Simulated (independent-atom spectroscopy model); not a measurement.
PH₄I: core-loss edges

Material: PH₄I, density 2.858 g/cm³ (from a DFT-relaxed cell). Simulated for a thin specimen: atoms × partial cross section (first Born approximation, Dirac-Hartree-Slater continuum), single scattering, no white lines or giant resonances. The tabulated P 2p energy lies about 5 eV above that of elemental phosphorus, near the values of phosphates. Listed are K, p, d and f edges from 35 to 3200 eV; where a pair is split by more than 0.35 of the window only the lower edge is given, and overlap of windows is ignored.

Input settings:

```yaml
task: "eels"
elements: ["P", "H", "I"]
counts: [1, 4, 1]
density: 2.858   # g/cm^3
beam_energy: 200   # keV
collection_angle: 20   # mrad
window: 100   # eV
```

Conditions: 200 keV beam, collection semi-angle 20 mrad, window 100 eV.

```tsv
edge (eV)	assignment	relative intensity	cross section (b)
49	I N4,5	100.0	603000
123	I N2,3	3.2	19000
135	P L2,3	11.2	67400
619	I M4,5	1.9	11200
875	I M3	0.11	677
```

**Question.** How do the shares of the listed intensity compare with the atomic fractions?

**Answer.** I: 90.4 % of the intensity, 16.7 % of the atoms; P: 9.6 % of the intensity, 16.7 % of the atoms. Partial cross sections fall steeply with edge energy. No peak is listed for H (not excited, outside the range or under the cut).
